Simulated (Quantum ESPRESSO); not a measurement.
```
CELL_PARAMETERS angstrom
      4.48738     0.00000     0.00000
      0.00000     4.48738     0.00000
      0.00000     0.00000    12.63803
ATOMIC_POSITIONS crystal
  Mg 0.50000 0.00000 0.60787
  Mg 0.00000 0.50000 0.39213
  Mg 0.50000 0.00000 0.13068
  Mg 0.00000 0.50000 0.86932
  Te 0.50000 0.50000 0.26162
  Te 0.50000 0.50000 0.73838
  Te 0.00000 0.00000 0.00000
  Se 0.00000 0.00000 0.50000
```
Geometry: a computed entry of the Materials Project; it was not checked against measured cells. It is Mg4Te3Se in P-4m2; whether this form has been observed was not checked. Stability against distortions was not tested.

A lattice sum over point charges, one formal value an element (Mg +2, Te -2, Se -2), with no Sternheimer factor, costs far less than a self-consistent run. Taken along the main axis of each site's self-consistent tensor, it gives:

| site | V along that axis, point charges (a.u.) |
|---|---|
| Mg1 (atoms 1, 2) | -0.010 |
| Mg2 (atoms 3, 4) | -0.002 |
| Te1 (atoms 5, 6) | 0.004 |
| Te2 (atom 7) | 0.002 |
| Se (atom 8) | -0.013 |

Problem. How do the values of PBE PAW (JTH datasets; density from pw.x of a modified build of Quantum ESPRESSO, gradients reconstructed from it by a script) compare?

Solution. 
```csv
site,"Vzz, PAW (a.u.)",PAW over point charges
Mg1,-0.040,4.1
Mg2,-0.022,–
Te1,0.401,100
Te2,0.210,–
Se,-0.588,46
```
  Cores are frozen. Mg, Te, Se had no test against all-electron runs. Spin–orbit coupling is left out, a limit on Te.
